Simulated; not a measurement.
CoPdO2:
```
CoPdO2
1.0
    1.41286     0.81571     5.91813
   -1.41286     0.81571     5.91813
    0.00000    -1.63143     5.91813
Pd Co O
1 1 2
Direct
  0.00000   0.00000   0.00000
  0.50000   0.50000   0.50000
  0.11264   0.11264   0.11264
  0.88736   0.88736   0.88736
```

Relaxed with r²SCAN. Special points in fractions of this cell's reciprocal vectors: Γ (0.000, 0.000, 0.000); T (0.500, 0.500, 0.500); H2 (0.821, 0.179, 0.500); H0 (0.500, -0.179, 0.179); L (0.500, 0.000, 0.000); S0 (0.340, -0.340, 0.000); S2 (0.660, 0.000, 0.340); F (0.500, 0.000, 0.500).

Task: List the band energies nearest the Fermi level at these points for DFT-r²SCAN with PAW potentials.

Result: In eV from the Fermi level; about four levels below and three above (degenerate sets whole), none deeper than 8.9 eV; … stands for higher levels left out; points with the same levels are listed once.

```tsv
k	below	above
Γ	-2.20 -2.20 -1.71 -1.71 -1.50	2.36 2.36 …
T	-2.10 -2.10 -1.02 -1.02 -1.02	2.10 2.10 …
H2	-2.26 -1.89 -1.51 -1.22	0.47 1.68 2.00
L	-1.61 -1.61 -1.32 -0.54	0.83 1.67 2.00
S0	-2.26 -1.89 -1.52 -1.19	0.46 1.69 1.97
F	-2.04 -1.61 -1.33 -0.54	0.32 2.29 2.29
```

Space group R-3m. The r²SCAN relaxation kept the symmetry of its start. The workflow began spin-polarised and lost its moments. No Hubbard U is applied. The compound is a true metal: with an odd number of electrons per cell (47 in this calculation) and no moments, a band must stay partly filled. Spin–orbit coupling is left out wherever it is not named.

Potentials: the later of the program's two PAW sets.
